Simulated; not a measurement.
# Cu3Au (Cu3Au type), scan of one atom of the cell

Cu3Au (Cu3Au type)

```yaml
crystal:
  lattice:
    - [3.78050, 0.00000, 0.00000]
    - [0.00000, 3.78050, 0.00000]
    - [0.00000, 0.00000, 3.78050]
  atoms:
    - { symbol: Cu, position: [0.00000, 0.50000, 0.50000] }
    - { symbol: Cu, position: [0.50000, 0.50000, 0.00000] }
    - { symbol: Cu, position: [0.50000, 0.00000, 0.50000] }
    - { symbol: Au, position: [0.00000, 0.00000, 0.00000] }
```

In each cell atom 1 (Cu, nearest neighbour Cu at 2.673 Å; its periodic images, 3.8 Å or more away, move with it) moves by s·(-0.707, -0.707, 0.000) (towards the nearest neighbour), the rest being held.

These are PBE (plane waves to 420 eV, PAW, scalar-relativistic) values and carry that method's errors. k mesh 10×10×10 (Γ-centred), Fermi-Dirac smearing 0.05 eV. E stands for the smeared free energy. Stress and pressure are positive under compression. With partly filled bands, energies and forces of such displacements shift with the k mesh and the smearing. F∥ is the force on the atom along that direction. F⊥ is the part of the force across the line. Cu3Au is run without spin polarisation. Cu3Au was relaxed with its symmetry unable to fall. Spin-orbit coupling is left out, though Au is heavy. The zero of ΔE is the undisplaced structure.

```
s (Å)   ΔE (meV/cell)  P (GPa)  |F⊥| (eV/Å)  F∥ (eV/Å)
------  -------------  -------  -----------  ---------
-0.270            189      2.3        0.395      1.468
-0.216            119      1.4        0.313      1.135
-0.162             66      0.8        0.233      0.829
-0.108             29      0.3        0.155      0.543
-0.054              7      0.0        0.077      0.268
0.000               0     -0.1        0.000      0.000
0.054               7      0.0        0.077     -0.268
0.108              29      0.3        0.155     -0.543
0.162              66      0.8        0.233     -0.829
0.216             119      1.4        0.313     -1.135
0.270             189      2.3        0.395     -1.468
```

Read from the data:

```
Item                                                                                                                                              Value
--------------------------------------------------------  ---------------------------------------------------------------------------------------------
Energy at s = 0.270 Å                                                                                                                      189 meV/cell
Force along the line at s = -0.270 Å                                                                                                          1.47 eV/Å
Symmetry of the curve                                                                                                     even: the same for both signs
Shape of the curve                                                                       a single well with its minimum at or next to zero displacement
Force constant k = d²E/ds² at s = 0 (finite differences)                                                                                     4.95 eV/Å²
Harmonic estimate at the end of the scan                  ½ks² = 180 meV/cell against the computed 189 meV/cell, so the well is close to harmonic there
```

(For displaced atoms, the force is minus the slope of the energy, and its curvature is a force constant, which sets phonon frequencies.)
